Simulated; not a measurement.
PaPb₃ (TiAl3-type structure)

The computed numbers are results of PBE+U (U_eff = 3 eV on Pa 5f), scalar-relativistic (collinear spin) in a plane-wave PAW code at 420 eV, 8×8×8 k-mesh, Gaussian smearing of 0.05 eV. The datasets are the program's generated set soft_2.

```yaml
crystal:
  lattice:
    - [-2.36139, 2.36139, 5.42995]
    - [2.36139, -2.36139, 5.42995]
    - [2.36139, 2.36139, -5.42995]
  atoms:
    - { symbol: Pa, position: [0.00000, 0.00000, 0.00000] }
    - { symbol: Pb, position: [0.50000, 0.50000, 0.00000] }
    - { symbol: Pb, position: [0.75000, 0.25000, 0.50000] }
    - { symbol: Pb, position: [0.25000, 0.75000, 0.50000] }
```

The start was a prototype's sites filled with these elements, not a measured cell.

Magnetic state: ferromagnetic, site spin moments Pa 1.53 μB.

Path: Γ–X–P–N–Γ–M–S | S0–Γ | X–R | G–M, with Γ = (0.000, 0.000, 0.000), X = (0.000, 0.000, 0.500), P = (0.250, 0.250, 0.250), N = (0.000, 0.500, 0.000), M = (0.500, 0.500, -0.500), S = (0.297, 0.703, -0.297), S0 = (-0.297, 0.297, 0.297), R = (-0.095, 0.095, 0.500), G = (0.500, 0.500, -0.095) in reciprocal vectors of the calculation's cell.

Task: Is it a metal or an insulator, and if it has a gap, where are the band edges on this path?

Result: A metal: bands cross the Fermi level.

Levels between -6 and 2 eV from the Fermi level at the path's named points:
```tsv
point	spin	below E_F (eV)	above E_F (eV)
Γ	up	-5.95 -2.88 -2.07 -2.07 -1.53 -1.02 -1.02	0.94 0.94 1.69
Γ	down	-5.94 -2.85 -1.98 -1.98 -1.45	0.26 0.26
X	up	-3.64 -3.31 -2.31 -1.70 -0.85 -0.65	0.66 1.42
X	down	-3.63 -3.20 -2.25 -1.53	0.09 1.50
P	up	-4.15 -2.46 -2.08 -2.08 -0.70 -0.70	0.32 1.40 1.40
P	down	-4.09 -2.42 -1.98 -1.98	0.47 1.14 1.14
N	up	-3.81 -1.98 -0.87 -0.78 -0.61 -0.46	0.05 0.71 0.94 1.02
N	down	-3.72 -1.77 -0.66 -0.37	0.17 0.30 0.68 1.06
M	up	-1.91 -1.91 -1.48 -0.88 -0.88	0.64 0.91 1.10 1.10 1.38 1.69
M	down	-1.88 -1.88 -1.25	0.73 1.18 1.43 1.43 1.43 1.45 1.45
S and S0	up	-3.10 -1.97 -1.49 -1.00 -0.64 -0.21	0.17 0.76 1.16 1.38 1.95
S and S0	down	-2.88 -1.78 -1.39 -0.80	0.39 0.82 0.92 1.47
R and G	up	-3.54 -3.09 -2.29 -1.57 -0.88 -0.63	0.61 1.12
R and G	down	-3.43 -3.08 -2.17 -1.41	0.03 1.24
```

It took roughly 110 core-seconds on a shared host.

Open d and f shells can converge to several self-consistent states; this is the one that the run reached. No spin–orbit coupling, a notable omission for heavy elements. Site moments are of spin, integrated over atomic spheres. A U this large suits insulating oxides and halides; in metallic or weakly ionic compounds it tends to overlocalise the f shell and to swell the cell, often by several per cent. Moments, order and f weight that it makes in a metal aren't predictions. No antiparallel order was tried.
